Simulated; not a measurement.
MgTe:
Space group P6₃/mmc (No. 194); a = b = 4.199 Å, c = 6.838 Å, α = β = 90.00°, γ = 120.00°

```tsv
atom	site	symmetry	x	y	z
Mg	2a	-3m.	0.0000	0.0000	0.0000
Te	2c	-6m2	0.3333	0.6667	0.2500
```

This is the HSE06-relaxed structure.

Problem. All from plane-wave PAW HSE06, unless another level is named. Give the band gap.

Solution. 1.50 eV (indirect).

Problem. What about the smallest direct gap on the standard path?

Solution. 2.77 eV.

Problem. Give the gap with spin–orbit coupling.

Solution. 1.24 eV (at the special points and the edges found without it).

Problem. What about the valence-band maximum?

Solution. at Γ.

Problem. Next, the conduction-band minimum?

Solution. at K (2 equivalent valleys).

Space group P6_3/mmc (NiAs type). A made-up cell: these elements were put on the sites of a structure type; the Crystallography Open Database copy checked does not list it. COD files the formula under space group No. 186. Whether it is the stable phase at ambient conditions was not checked. The cell was relaxed with HSE06 under the symmetry of its start; whether a distortion lowers the energy is not shown. The hybrid was solved on a coarse mesh, the path and, where they were found, the r²SCAN edge points; its band edges are the extreme levels among these. Scalar-relativistic: spin–orbit coupling is off unless named, which matters more the heavier the elements.

Potentials: the later of the program's two PAW sets.
